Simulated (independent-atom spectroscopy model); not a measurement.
# Ion backscattering of Ba₅In₂Sb₆

Material: Ba₅In₂Sb₆, density 5.37 g/cm³ (from a DFT-relaxed cell). Simulated ion backscattering from a thin film (Rutherford cross sections with L'Ecuyer screening, mean atomic weights, no energy loss or resonances); ideal resolution, and atoms about as light as the ion give no peak.

Input settings:

```yaml
task: "rbs"
elements: ["Ba", "In", "Sb"]
counts: [5, 2, 6]
density: 5.37   # g/cm^3
ion: "He"
ion_energy: 2.0   # MeV
scattering_angle: 170   # deg
```

Conditions: 2 MeV ⁴He ions, scattering angle 170°.

```tsv
energy (keV)	assignment	relative intensity	kinematic factor	cross section (b/sr)
1741	In	30.7	0.8707	3.12
1755	Sb	99.6	0.8776	3.38
1781	Ba	100.0	0.8907	4.08
```
